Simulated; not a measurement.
**Question.** Each is relaxed and computed with LDA in a plane-wave PAW code. Which alone has a direct gap?
A) HgO, Pnma (Hg on 4c, O on 4c)
B) ZrO2, Pnma (Zr on 4c, O on 4c, O on 4c)
C) ZnO, rock salt
D) BeO, wurtzite

**Answer.** D, BeO, wurtzite. BeO: gap 7.94 eV (direct); HgO: gap 1.24 eV (indirect); ZnO: gap 1.11 eV (indirect); ZrO2: gap 3.39 eV (indirect). Not the usual ambient phase: ZnO, rock salt; ZrO2, Pnma (Zr on 4c, O on 4c, O on 4c). Standing as an ambient phase not checked: HgO, Pnma (Hg on 4c, O on 4c). Weakly bound layers, chains or molecules computed without a dispersion correction, so cells and soft constants are ill determined: HgO, Pnma (Hg on 4c, O on 4c). All cells were relaxed under the symmetry of their starts (and spin orders); stability against distortions was not tested throughout. Rows with no word on spin ran without spin polarisation. Spin–orbit coupling is left out wherever it is not named.

Potentials: the later of the program's two PAW sets.
